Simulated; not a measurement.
From the elastic tensor of LiZr$_{2}$N$_{3}$ to moduli and sound speeds

These are results of DFT PBE, scalar-relativistic, plane waves, PAW, not measurements. Cutoff 420 eV, 10×10×10 k-points (Γ-centred), fixed occupations. No spin polarisation.

Space group Immm (No. 71), orthorhombic, a = 3.255 Å, b = 4.380 Å, c = 9.923 Å. Li has 2 N at 2.19 Å, 4 N at 2.49 Å and 8 Zr at 3.16 Å; around Zr lie 6 N at 2.20–2.28 Å, 4 Li at 3.16 Å and 7 Zr at 3.20–3.26 Å; around N on a site of symmetry mmm lie 2 Li at 2.19 Å and 4 Zr at 2.28 Å; N on a site of symmetry mm2 is surrounded by 4 Zr at 2.20–2.21 Å and 2 Li at 2.49 Å.

It was reached by relaxing an invented guess, and it needn't be the stable form of this composition.

Relaxed-ion constants (GPa, on the Cartesian axes of the calculation):
```
408.0  96.6  49.2   0.0   0.0   0.0
 96.6 396.4 127.0   0.0   0.0   0.0
 49.2 127.0 289.3   0.0   0.0   0.0
  0.0   0.0   0.0 113.4   0.0   0.0
  0.0   0.0   0.0   0.0  67.0   0.0
  0.0   0.0   0.0   0.0   0.0 150.6
```

Density 5.432 g/cm³; 6 atoms in 70.74 Å³.

With S = C⁻¹: B_V = (C11+C22+C33+2(C12+C13+C23))/9, G_V = (C11+C22+C33−C12−C13−C23+3(C44+C55+C66))/15, 1/B_R = S11+S22+S33+2(S12+S13+S23), 15/G_R = 4(S11+S22+S33−S12−S13−S23)+3(S44+S55+S66); Hill is their mean. Then v_l = √((B+4G/3)/ρ), v_t = √(G/ρ), v_m = [(2/v_t³+1/v_l³)/3]^(−1/3) and Θ = (ħ/k_B)·v_m·(6π²n/V)^(1/3) for n atoms in the volume V; E = 9BG/(3B+G), ν = (3B−2G)/(2(3B+G)) and A^U = 5G_V/G_R + B_V/B_R − 6.

| Property | Result |
| --- | --- |
| Bulk modulus, Voigt / Reuss / Hill | 182.1 / 175.9 / 179.0 GPa |
| Shear modulus, Voigt / Reuss / Hill | 120.9 / 108.7 / 114.8 GPa |
| Young's modulus | 284 GPa |
| Poisson ratio | 0.236 |
| Pugh ratio B/G | 1.56 (under 1.75, the rule of thumb for brittle) |
| Universal anisotropy index | 0.60 |
| Longitudinal and transverse sound speeds | 7819 and 4597 m/s |
| Debye temperature from the mean sound speed | 667 K |

Timing: the PBE elastic-constant run behind this (6 atoms in its input) needed 25 min on one thread of Intel Xeon Platinum 8488C (Sapphire Rapids), with a peak memory of 0.83 GiB. Command: `dft run input.yaml --threads 1 --pin off --max-ram 2560MiB --backend cpu --events-out ev --progress --plain --runs-dir out`. The host was shared, and the program was a development build.
